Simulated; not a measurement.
A: Au (fcc, Cu type), a = 4.124 Å, b = 4.124 Å, c = 4.124 Å, α = 90.00°, β = 90.00°, γ = 90.00°
B: Pt (fcc, Cu type), a = 3.9403 Å, b = 3.9403 Å, c = 3.9403 Å, α = 90.00°, β = 90.00°, γ = 90.00°
C: Mg₂Ge (anti-fluorite), a = 6.367 Å, b = 6.367 Å, c = 6.367 Å, α = 90.00°, β = 90.00°, γ = 90.00°

Scan: energy against volume (even scaling of the relaxed cell, symmetry kept). All come from one method, each on a k mesh of its own. All were relaxed with their symmetry unable to fall. Pt is run without spin polarisation. Spin-orbit coupling is left out.

### Question
Put the candidates in order of bulk modulus (fitted), lowest first, for r2SCAN (plane waves to 500 eV, PAW, scalar-relativistic).

### Answer
C (55.7 GPa), A (154 GPa), B (271 GPa)

(Under strain, the slope of the energy per volume gives the stress and its curvature an elastic modulus.)
